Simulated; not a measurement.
According to PBEsol (plane waves, PAW), AlBRu3 in the cubic perovskite structure (Pm-3m) relaxes to a = 4.012 Å. Al has 12 nearest neighbours from 2.84 Å (cuboctahedral); B has 6 nearest neighbours from 2.01 Å (octahedral). Against the elements it lies at -0.078 eV/atom, with no fitted shifts.

Electronic character: metallic (no gap). Gap from PBEsol with spin–orbit coupling: none (metallic).

The bulk modulus is 2450 kbar. The relaxed-ion elastic constants in GPa are C11 = 492, C12 = 121, C44 = 77.6. The elastic constants imply a Debye temperature near 504 K. The highest mode at Γ lies at 20.49 THz.

The start of the workflow was typed in or built on a structure type; neither database checked (COD, Materials Project) lists it. Its standing as an ambient phase is unchecked. The PBEsol relaxation kept the symmetry of its start. At this level the phase is dynamically unstable (imaginary phonons). No spin polarisation was allowed. The volume moved by -16 % from the start of the relaxation. As this level gives no gap, shear constants depend on the k-mesh and smearing (Fermi–Dirac, 0.1 eV here). As this level gives no gap, phonon frequencies hold no LO–TO term and depend on the k-mesh and smearing (Fermi–Dirac, 0.1 eV here). The references are the lowest solids computed at this level, not always the standard phases. Spin–orbit coupling is left out wherever it is not named.

Potentials: the earlier of the program's two PAW sets. The files were generated under PBE; for other functionals the program regenerates the frozen cores, and for LDA and PBEsol the local potential too.
